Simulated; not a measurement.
Here is the system:

TiO2:
```xyz
12
Lattice="4.7811 0.0000 0.0000 0.0000 4.8616 0.0000 -0.8747 0.0000 4.9256" Properties=species:S:1:pos:R:3 pbc="T T T"
Ti     0.7078     2.1633     3.5151
Ti     3.1985     2.6983     1.4104
Ti     2.7611     4.5940     3.8732
Ti     1.1452     0.2675     1.0524
O      1.2742     3.6044     4.7744
O      2.6322     1.2572     0.1511
O      2.1948     1.1736     2.6139
O      1.7115     3.6879     2.3116
O      0.0083     1.5938     1.7080
O      3.8981     3.2678     3.2176
O      4.3354     4.0245     0.7548
O     -0.4291     0.8370     4.1708
```

This is the PBEsol-relaxed structure. x, y and z are the axes in which the lattice vectors are written.

**Question.** All from DFT-PBEsol with PAW potentials, unless another level is named. Predict the Born charges (a third of the trace).

**Answer.** Ti +5.46, O -2.84 to -2.62 e.

**Question.** Next, the static dielectric constant ε0 (ions relaxed, cell fixed)?

**Answer.** 30.9 (xx), 30.0 (yy), 21.0 (zz).

**Question.** Predict the electronic dielectric constant ε∞ (DFPT).

**Answer.** 7.70 (xx), 8.07 (yy), 7.14 (zz).

Space group P2_1/c. The first step of the workflow began from a Materials Project structure, measured or hypothetical; the Crystallography Open Database files this formula in space group No. 14, but the cells were not matched. It is not the phase usual at ambient conditions (space group No. 61, 136, 141). Symmetry was held in the PBEsol relaxation; whether a distortion lowers the energy is not shown. The run is not spin-polarised.

Potentials: the earlier of the program's two PAW sets. The files were generated under PBE; for other functionals the program regenerates the frozen cores, and for LDA and PBEsol the local potential too.
